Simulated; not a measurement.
Task: Each is relaxed and computed with DFT-HSE06 with PAW potentials. Which is the only one with a gap?
A. Hf3Si, Fm-3m (Si on 4a, Hf on 4b, Hf on 8c)
B. Ti3Si, Fm-3m (Si on 4a, Ti on 4b, Ti on 8c)
C. Cs2AgBiBr6, Fm-3m (Bi on 4a, Ag on 4b, Cs on 8c, Br on 24e)
D. Ti3Ge, Fm-3m (Ge on 4a, Ti on 4b, Ti on 8c)

Result: C, Cs2AgBiBr6, Fm-3m (Bi on 4a, Ag on 4b, Cs on 8c, Br on 24e). Cs2AgBiBr6: gap 2.21 eV (indirect); Hf3Si: metal; Ti3Si: metal; Ti3Ge: metal. Constructed cells (a structure type filled with these elements, in neither database checked): Hf3Si, Fm-3m (Si on 4a, Hf on 4b, Hf on 8c). Standing as an ambient phase not checked: Ti3Si, Fm-3m (Si on 4a, Ti on 4b, Ti on 8c); Ti3Ge, Fm-3m (Ge on 4a, Ti on 4b, Ti on 8c). All cells were relaxed under the symmetry of their starts (and spin orders); stability against distortions was not tested throughout. Rows with no word on spin ran without spin polarisation. Scalar-relativistic: spin–orbit coupling is off unless named, which matters more the heavier the elements.

Potentials: the later of the program's two PAW sets.
